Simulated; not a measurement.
**BaZnPF — 135Ba NMR of the central transition**

Cell: an entry of the Crystallography Open Database (COD), its atoms then relaxed with PBE in this cell.

```cif
data_BaZnPF
_symmetry_space_group_name_H-M 'P4/nmm:1'
_symmetry_Int_Tables_number 129
_cell_length_a 4.1563
_cell_length_b 4.1563
_cell_length_c 9.4574
_cell_angle_alpha 90.000
_cell_angle_beta 90.000
_cell_angle_gamma 90.000
loop_
_atom_site_label
_atom_site_type_symbol
_atom_site_symmetry_multiplicity
_atom_site_Wyckoff_symbol
_atom_site_fract_x
_atom_site_fract_y
_atom_site_fract_z
Ba Ba 2 c 0.5000 0.0000 0.3304
Zn Zn 2 a 0.5000 0.5000 0.0000
P P 2 c 0.0000 0.5000 0.1492
F F 2 b 0.5000 0.5000 0.5000
```

One atom of each set is listed.

The numbers come from a DFT calculation (r2SCAN, plane waves and PAW, scalar-relativistic, 500 eV cutoff, Γ-centred 8×8×4 k-points, Fermi–Dirac smearing 0.05 eV).

135Ba has I = 3/2 and Q = 153.0 mb (Pyykkö 2018); at 16.4 T its Larmor frequency is ν₀ = 69.8 MHz (from the bare nuclear moment; shielding lowers the observed one by a per cent or two). Only the quadrupole interaction is simulated: positions count from each site's isotropic chemical shift, and J coupling is left out, as are shift anisotropy and dipolar coupling, which fast spinning averages.

Simulated pattern of one Ba site (fast magic-angle spinning, Gaussian broadening 0.09 kHz):

```tsv
offset (kHz)	height
-5.011	0
-4.893	0
-4.775	3
-4.658	4
-4.540	4
-4.422	4
-4.305	4
-4.187	5
-4.069	5
-3.952	5
-3.834	5
-3.716	5
-3.598	5
-3.481	5
-3.363	5
-3.245	6
-3.128	7
-3.010	70
-2.892	68
-2.775	47
-2.657	40
-2.539	35
-2.421	34
-2.304	32
-2.186	32
-2.068	31
-1.951	31
-1.833	31
-1.715	32
-1.598	33
-1.480	34
-1.362	36
-1.245	38
-1.127	42
-1.009	48
-0.891	60
-0.774	100
-0.656	66
-0.538	0
-0.421	0
```

(1) Which |C_Q| and η does the pattern imply?

Answers

(1) The pattern spans 4.12 kHz before broadening and its centre of gravity is at -1.92 kHz, which fixes P_Q; the places of the horns and steps fix η. That gives P_Q = 2.32 MHz, |C_Q| = 2.32 MHz and η = 0.00. The sign of C_Q can't be read from the pattern.

An axis of threefold or higher order runs through Ba, so V_zz lies along it and η is zero.

Without spin–orbit coupling (the program notes it for Ba) the gradients can shift by some per cent, and by up to a factor of two, as the program warns. With a gap of 0.7 eV on this mesh, small gradients can still move by 0.1 × 10²¹ V/m² or more as the k-mesh gets denser.

The run took 70 s of wall time (70 s of CPU time) and 0.9 GiB at its peak, on 1 thread of Arm Neoverse V1 (aarch64; 8 cores open to the job, memory cap 3.0 GiB, no GPU), a shared host with a load of 0.7 a core.
